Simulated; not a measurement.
CsSnBr₃ (cubic perovskite, Pm-3m) at seven volumes, the unnamed program at the HSE06 level (PAW), scaled uniformly. One row is withheld.

| V (Å³/atom) | P (GPa) | gap on the k-mesh (eV) |
|---|---|---|
| 36.848 | 2.43 | 0.44 |
| 38.063 | ? | ? |
| 39.278 | 0.68 | 0.85 |
| 40.492 | 0.00 | 1.03 |
| 41.707 | -0.57 | 1.20 |
| 42.922 | -1.05 | 1.35 |
| 44.137 | -1.46 | 1.48 |

Problem. Fit the shown pressures and predict the withheld one.

Solution. P = (3/2)B₀(x^(7/2) − x^(5/2))[1 + (3/4)(B′ − 4)(x − 1)] with x = (V₀/V)^(2/3). Least squares on the six rows gives V₀ = 40.496 Å³/atom, B₀ = 20.7 GPa, B′ = 4.63. At V = 38.063, x = 1.0422 and P = 1.48 GPa. The run itself gave 1.48 GPa.

Problem. Do the same for the gap.

Solution. A parabola in y = ln(V/V₀) gives E_g = 1.03 + (5.7)y + (-6)y² eV; at y = -0.0620 that is 0.65 eV. The run gave 0.65 eV.

The HSE06 relaxation kept the symmetry of its start. It started from a cell relaxed with PBEsol; over both relaxations together the volume grew by 18 %. Spin–orbit coupling is left out wherever it is not named.

Potentials: the later of the program's two PAW sets.
